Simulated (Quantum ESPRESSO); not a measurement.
Field gradients of LiBH4 from PBE PAW (JTH datasets; density from pw.x of a modified build of Quantum ESPRESSO, gradients reconstructed from it by a script). The input of pw.x:

```
&CONTROL
  calculation = 'scf'
  prefix = 'x'
  pseudo_dir = './pseudo'
  outdir = './out'
  tprnfor = .true.
/
&SYSTEM
  ibrav = 0
  nat = 6
  ntyp = 3
  ecutwfc = 60
  ecutrho = 240
  occupations = 'fixed'
  nbnd = 9
/
&ELECTRONS
  conv_thr = 1e-11
/
ATOMIC_SPECIES
Li 6.940 Li.GGA_PBE-JTH.UPF
B 10.810 B.GGA_PBE-JTH.UPF
H 1.008 H.GGA_PBE-JTH.UPF
CELL_PARAMETERS angstrom
    0.000000000000     2.855320000000     2.855320000000
    2.855320000000     0.000000000000     2.855320000000
    2.855320000000     2.855320000000     0.000000000000
ATOMIC_POSITIONS crystal
Li     0.000000000000     0.000000000000     0.000000000000
B      0.500000000000     0.500000000000     0.500000000000
H      0.376790000000     0.376790000000     0.376790000000
H      0.869630000000     0.376790000000     0.376790000000
H      0.376790000000     0.376790000000     0.869630000000
H      0.376790000000     0.869630000000     0.376790000000
K_POINTS automatic
7 7 7 0 0 0
```
The cell comes from the Materials Project (a computed structure). It is LiBH4 in F-43m; whether this form has been observed was not checked. Stability against distortions was not tested.

Vzz is the sum of three terms, each taken along its main axis: the smooth valence density, the ions (nucleus and frozen core) with the augmentation charges of all other spheres, and the all-electron minus smooth density in the atom's own sphere. The split hangs on the datasets.  Cores are frozen. Against all-electron runs on small test molecules, this scheme's |Vzz| missed by −3 to +1 % on H.

```
site                  smooth valence density  ions and other spheres  own sphere  Vzz (a.u.)
--------------------  ----------------------  ----------------------  ----------  ----------
H (atoms 3, 4, 5, 6)                  -0.353                   0.536  (withheld)  (withheld)
```

Task: Complete the blanks.

Result: 
- H (atoms 3, 4, 5, 6), own sphere: -0.001
- H (atoms 3, 4, 5, 6), Vzz (a.u.): 0.182
